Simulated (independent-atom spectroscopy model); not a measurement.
Li₄CrW₃O₁₂: X-ray fluorescence

Material: Li₄CrW₃O₁₂, density 6.432 g/cm³ (from a DFT-relaxed cell). Calculated with the Sherman equation for a thick sample under monochromatic light: primary fluorescence only, ideal detector. Only a fixed set of main lines is modelled (Kα, Kβ; from Sc Lℓ, Lη, Lα, Lβ1-4,6,15, Lγ1-3; from Gd Mα and Mβ, which are rough), and Siegbahn partners within 80 eV are merged at their weighted mean. Lines under 1 keV or 0.3 % are left out.

Conditions: 59.54 keV photons, incidence 90°, take-off 30° from the surface.

| energy (keV) | assignment | relative intensity | depth (μm) |
| --- | --- | --- | --- |
| 1.773 | W Mα1,2 | 2.1 | 0.70 |
| 1.834 | W Mβ | 0.52 | 0.51 |
| 5.412 | Cr Kα1,2 | 2.4 | 2.4 |
| 5.947 | Cr Kβ1,3 | 0.39 | 3.1 |
| 7.387 | W Lℓ | 3.4 | 4.7 |
| 8.391 | W Lα1,2 | 99.7 | 6.6 |
| 8.724 | W Lη | 2.1 | 7.2 |
| 9.525 | W Lβ4 | 27.4 | 9.0 |
| 9.612 | W Lβ6 | 1.6 | 9.2 |
| 9.672 | W Lβ1 | 100.0 | 9.4 |
| 9.819 | W Lβ3 | 36.9 | 9.7 |
| 9.960 | W Lβ2,15 | 27.1 | 10 |
| 11.285 | W Lγ1 | 12.0 | 6.0 |
| 11.646 | W Lγ2,3 | 8.4 | 4.9 |

The depth is the 1/e sampling depth of each line in this geometry.

No peak is listed for Li, O: its lines are not excited, lie outside the range or fall under the cut.
